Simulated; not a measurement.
Input:

Starting cell, Rb2O (anti-fluorite):

```yaml
crystal:
  lattice:
    - [2.38578, 1.37743, 3.89718]
    - [-2.38578, 1.37743, 3.89718]
    - [0.00000, -2.75486, 3.89718]
  atoms:
    - { symbol: Rb, position: [0.25001, 0.25001, 0.25001] }
    - { symbol: Rb, position: [0.74999, 0.74999, 0.74999] }
    - { symbol: O, position: [0.00000, 0.00000, 0.00000] }
```

Scan: atom 3 (O, nearest neighbour Rb at 2.922 Å; its periodic images, 4.8 Å or more away, move with it) is displaced along Cartesian [110], direction (0.707, 0.707, 0.000) in Cartesian axes, by s. The other atoms stay.

These are r2SCAN (plane waves to 500 eV, PAW, scalar-relativistic) values and carry that method's errors. k mesh 7×7×7 (Γ-centred), Fermi-Dirac smearing 0.05 eV. The energy includes the smearing's −TS. Rb2O was relaxed with its symmetry unable to fall. The relaxation of Rb2O began in R-3m and ended in Fm-3m. The zero of ΔE is the undisplaced structure.

The scan covers s from -0.880 to 0.880 Å in 11 points.

### Question
Is the energy the same for equal positive and negative displacements?

### Answer
Even: the same for both signs. With its periodic images moving along, the atom sits on an inversion centre (site symmetry m-3m in anti-fluorite), which maps s onto -s.

### Question
What force acts on the atom along the line at s = -0.880 Å?

### Answer
3.49 eV/Å.

### Question
What is the energy change at s = 0.880 Å?

### Answer
1087 meV/cell.

### Question
What is the force constant k = d²E/ds² of this move at s = 0?

### Answer
1.71 eV/Å².

(For displaced atoms, the force is minus the slope of the energy, and its curvature is a force constant, which sets phonon frequencies.)
